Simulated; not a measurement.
Input file for the program:

Input:
```yaml
crystal:
  lattice:
    - [-2.305, 2.305, 2.305]
    - [2.305, -2.305, 2.305]
    - [2.305, 2.305, -2.305]
  atoms:
    - { symbol: Eu, position: [0.0, 0.0, 0.0], spin: 7.0 }
kpoints:
  mp_grid: { grid: [10, 10, 10] }
hamiltonian:
  xc: r2scan
  dispersion: d4
  pseudopotentials: { paw: { folder: ./paw }, kind: paw }
magnetization: { spin_polarized: true }
scf:
  occupations: { method: gaussian, width: 0.1 }
relax:
  f_tol: 0.02
  max_steps: 150
  cell: {}
output: { eigenvalues: true, populations: true }
```

Output (shortened):

```
Eu: projections on atomic orbitals take those of the free atom [Kr 4d10] 4f7 5s2 5p6 5d0 6s2, of charge +0.00 (hamiltonian.pseudopotentials.projection_atoms) …
Pseudopotential: Eu, paw, valence charge 17
Functional definition: r2SCAN
Crystal: 1 atoms, lattice volume = 48.986 Å³
Basis set: ecut = 500 eV, 1253 PW (Γ), exchange–correlation on 120×120×120 points (64 copies of the dense FFT grid, shifted against one another)
Bands: 16, of which v1, the nominal top of the filled ones, is band 9 counted from 1 (8 counted from 0)
Symmetry: 48 space group operations
Space group: Im-3m (ITA 229), of the structure as read, at distance tolerance 3.7e-5 Å
k-points: 47 of 1000
Starting moments: Σ|m| = 7 μB on 1 of 1 site
Mixer restart at iter 1: flushing history
spin=Collinear: Kerker preconditioning applied to the charge; magnetization (m = ρ↑ − ρ↓) channel mixes plain (no charge-response kernel on spin).
SCF 1 converged in 17 iterations: F = -8780.636602 eV  dr2 = 7.16e-8
relax step   1: F+E_penalty+E_count = -8780.63660157 eV  Δ(F+E_penalty+E_count) = +0.000e0 eV  max|allowed force component| = 0.000e0 eV/Å  Δτ_max = 0.0000 Å  P = -1.339 GPa  Ω = 48.986 Å³  (17 SCF iters, dr2 threshold 1.00e-7 eV, accepted)
Crystal: 1 atoms, lattice volume = 47.283 Å³
Basis set: ecut = 500 eV, 1205 PW (Γ), exchange–correlation on 120×120×120 points (64 copies of the dense FFT grid, shifted against one another)
Starting moments: Σ|m| = 7 μB on 1 of 1 site; this step starts from the density that it was given
spin=Collinear: Kerker preconditioning applied to the charge; magnetization (m = ρ↑ − ρ↓) channel mixes plain (no charge-response kernel on spin).
SCF 2 converged in 13 iterations: F = -8780.649187 eV  dr2 = 2.92e-10
relax step   2: F+E_penalty+E_count = -8780.64918689 eV  Δ(F+E_penalty+E_count) = -1.259e-2 eV  max|allowed force component| = 0.000e0 eV/Å  Δτ_max = 0.0000 Å  P = -0.968 GPa  Ω = 47.283 Å³  energy of the carried Pulay correction = +2.688e-4 eV  (13 SCF …
Crystal: 1 atoms, lattice volume = 43.355 Å³
Basis set: ecut = 500 eV, 1061 PW (Γ), exchange–correlation on 120×120×120 points (64 copies of the dense FFT grid, shifted against one another)
spin=Collinear: Kerker preconditioning applied to the charge; magnetization (m = ρ↑ − ρ↓) channel mixes plain (no charge-response kernel on spin).
the search or the solves at the SCF's close seem to have found levels that the self-consistency loop had missed (the run counts 1) …
SCF 3 converged in 13 iterations: F = -8780.660642 eV  dr2 = 3.12e-9
relax step   3: F+E_penalty+E_count = -8780.66064171 eV  Δ(F+E_penalty+E_count) = -1.145e-2 eV  max|allowed force component| = 0.000e0 eV/Å  Δτ_max = 0.0000 Å  P = +0.155 GPa  Ω = 43.355 Å³  energy of the carried Pulay correction = +9.267e-4 eV  (13 SCF …
Crystal: 1 atoms, lattice volume = 43.858 Å³
spin=Collinear: Kerker preconditioning applied to the charge; magnetization (m = ρ↑ − ρ↓) channel mixes plain (no charge-response kernel on spin).
SCF 4 converged in 12 iterations: F = -8780.660778 eV  dr2 = 2.70e-8
relax step   4: F+E_penalty+E_count = -8780.66077766 eV  Δ(F+E_penalty+E_count) = -1.360e-4 eV  max|allowed force component| = 0.000e0 eV/Å  Δτ_max = 0.0000 Å  P = -0.011 GPa  Ω = 43.858 Å³  energy of the carried Pulay correction = +8.394e-4 eV  (12 SCF …
Crystal: 1 atoms, lattice volume = 43.858 Å³
spin=Collinear: Kerker preconditioning applied to the charge; magnetization (m = ρ↑ − ρ↓) channel mixes plain (no charge-response kernel on spin).
SCF 5 converged in 16 iterations: F = -8780.660204 eV  dr2 = 4.89e-12
relax step   5: F+E_penalty+E_count = -8780.66020381 eV  Δ(F+E_penalty+E_count) = +5.739e-4 eV  max|allowed force component| = 0.000e0 eV/Å  Δτ_max = 0.0000 Å  P = -0.027 GPa  Ω = 43.858 Å³  stress off target by 2.73e-2 GPa  SCF on the basis re-selected at …
the relaxation's final electronic state is not compared with the one that a single-point calculation of its input finds at the relaxed geometry …
SCF converged after 16 iterations
Stability not checked (another_mixer)
Magnetization: 7.7044 μB (12.3522 up, 4.6478 down)
Absolute magnetization: 7.7044 μB (∫|ρ↑−ρ↓|, with the PAW one-centre terms)
Spin contamination: 0.0088 ħ² per cell (⟨S²⟩ above its minimum at these occupations)
Per-site moments (μB) at R_I (Å): [(7.238997394568837, 1.5872568111744698)]
Free energy (F): -8780.660204 eV
Harris-Foulkes:  -8780.660204 eV  (|F-HF|=5.46e-12)
Internal energy: -8780.650350 eV  (E = F + TS)
E sigma→0 (E₀):  -8780.655277 eV
Entropy (-TS):   -0.009854 eV (-9.854 meV/atom)
Fermi energy:    8.591340 eV
--- Per-component energies (eV) ---
  E_band       = -62.924492
  E_kinetic    = 290.385415
  E_local      = -2334.067147  (includes V_loc(G=0)·N_el)
  E_nonlocal   = 676.571764
  E_hartree    = 915.659381
  E_xc         = -138.849955
  E_vxc        = -186.600179  (∫ρ·V_xc dr)
  E_paw        = -6486.318033  (= ΣΔE_a)
  E_vpaw       = -351.718550  (= ΣTr[D̂ρ^β])
  E_aug_tail   =  0.000000  (compensation charges beyond the density's cutoff)
  E_vtau       = 11.185570  (kinetic-family band-sum trace: ∫τ·v_τ [+ j·A + Jᵃ·Aᵃ] dr)
  E_ewald      = -1704.264304
  E_disp       = -0.053984  (pairwise vdW)
  E_core_change = 0.286513  (= ΣΔE_core)
  E_smearing   = -0.009854  (= −TS)
  E_closure    = 0.000000  (closes the sum)
  Σ components = -8780.660204   (vs F -8780.660204, Δ=0.00e0)
--- Forces (eV/Å), atoms counted from 1 ---
  atom   1  Eu     0.00000000     0.00000000     0.00000000
  max |Σ_I F_I| component: 0.0 eV/Å
--- Stress (GPa, compression-positive) ---
       -0.027302       0.000000       0.000000
        0.000000      -0.027302       0.000000
        0.000000       0.000000      -0.027302
  P = ⅓ Tr σ = -0.0273 GPa (-0.273 kbar)
--- Band table (eV; the first three rows and the last of 94) ---
  k-point 0 ↑: bands = ["-34.5659", "-12.5054", "-12.5054", "-12.5054", "3.7743", "7.9023", "7.9023", "7.9023", "8.0091", "8.0091", "8.0091", "8.0391", "10.6233", "10.6233", "10.6233", "12.1423"]
  k-point 1 ↑: bands = ["-34.5629", "-12.5457", "-12.5177", "-12.5058", "4.0054", "7.9004", "7.9052", "7.9102", "7.9982", "8.0019", "8.0038", "8.0257", "10.4441", "10.5101", "10.8655", "11.9141"]
  k-point 2 ↑: bands = ["-34.5553", "-12.6488", "-12.5496", "-12.5066", "4.6510", "7.8954", "7.9065", "7.9344", "7.9653", "7.9738", "7.9979", "8.0197", "9.9891", "10.0276", "11.5542", "11.8360"]
  k-point 46 ↓: bands = ["-30.6347", "-10.0956", "-10.0956", "-10.0956", "8.6732", "8.6732", "13.5852", "13.5852", "13.5852", "14.1146", "14.5596", "14.5596", "14.5596", "15.5373", "15.5373", "15.5373"]
--- Relaxed structure (4 steps of the walk, 4 accepted, 1 SCFs on fresh bases) ---
  F+E_penalty+E_count = -8780.66020381 eV   max|allowed force component| = 0.000e0 eV/Å   (the final SCF, on the basis selected at the relaxed cell)
  cell:  # Å, volume = 43.8579 Å³
    - [-2.221583387162781, 2.221583387162781, 2.221583387162781]
    - [2.221583387162781, -2.221583387162781, 2.221583387162781]
    - [2.221583387162781, 2.221583387162781, -2.221583387162781]
  atoms:
    - { symbol: Eu, position: [0.0, 0.0, 0.0] }
--- Löwdin populations: 1 site ---
  site symbol       q [e]    m [muB]
     0     Eu     16.9484     7.6717
  spilling = 0.003037 (of n_electrons = 17.000000)
```

Cost: very roughly 100 core-seconds on shared cores.

Symmetry was held in the r²SCAN+D4 relaxation. The runs shown start from the moments given; the last run of the workflow is ferromagnetic, chosen from 3 collinear starts compared on coarse meshes (ties went to the first, and starts can fall back to one state), not a proven ground state. Textbook magnetic order: helical. Caveat: open 4f shells can settle in a state that is not the lowest. The total moment is not settled: at the relaxed cell and on the same k-mesh, a ferromagnetic run with 0.05 eV smearing gives 8.00 μB, against 7.70 μB here with 0.1 eV. No Hubbard U is applied. The pairwise dispersion correction was not fitted to metals. Spin–orbit coupling is left out wherever it is not named.

Potentials: the earlier of the program's two PAW sets. The files were generated under PBE; for other functionals the program regenerates the frozen cores, and for LDA and PBEsol the local potential too.

The program is a plane-wave DFT code.
